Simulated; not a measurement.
The relaxed structure here is a generated cell of ZnSnP2: the first start was made by placing the elements on the sites of a structure type, and the end was not matched to a known phase here, so it may be hypothetical.

One stationary structure of ZnSnP$_{2}$. Calculation: PBEsol (plane waves to 420 eV, PAW, scalar-relativistic).

```cif
data_P4Sn2Zn2
_chemical_formula_sum 'Zn2 P4 Sn2'
_space_group_name_H-M_alt 'P 1'
_space_group_IT_number 1
_cell_length_a 3.82240
_cell_length_b 3.82240
_cell_length_c 11.88062
_cell_angle_alpha 94.187
_cell_angle_beta 94.187
_cell_angle_gamma 116.268
loop_
_space_group_symop_operation_xyz
  'x, y, z'
loop_
_atom_site_label
_atom_site_type_symbol
_atom_site_fract_x
_atom_site_fract_y
_atom_site_fract_z
_atom_site_occupancy
Zn1 Zn 0.88415 0.11585 0.25000 1
Zn2 Zn 0.11585 0.88415 0.75000 1
P1 P 0.15507 0.36824 0.63026 1
P2 P 0.36824 0.15507 0.13026 1
P3 P 0.84493 0.63176 0.36974 1
P4 P 0.63176 0.84493 0.86974 1
Sn1 Sn 0.50000 0.00000 0.50000 1
Sn2 Sn 0.00000 0.50000 0.00000 1
```

Find the space group and the Wyckoff positions (tolerance 0.01 Å).

Space group C2/c (No. 15); a = 4.036 Å, b = 6.493 Å, c = 11.881 Å, α = γ = 90.00°, β = 97.95°

```
atom  site  symmetry       x       y       z
----  ----  --------  ------  ------  ------
Zn      4e         2  0.0000  0.1158  0.2500
P       8f         1  0.2617  0.1066  0.6303
Sn      4c        -1  0.2500  0.2500  0.0000
```

Give the shortest distances between elements (the closest pairs, up to four, under 3.6 Å).

P–Zn 2.37 Å; P–Sn 2.58 Å; P–P 3.21 Å; Sn–Zn 3.38 Å.

```yaml
volume_per_atom: 19.27 Å³
band_gap: no gap (metallic)
Density of states at the Fermi level: about 0.17 states/eV/atom (0.05 eV Fermi–Dirac broadening, 14×14×4 k-mesh)
```

No spin polarisation in the result.

It was reached from a disturbed copy of a P6₃/mmc (No. 194) cell, against which it lies -0.05 eV/atom.
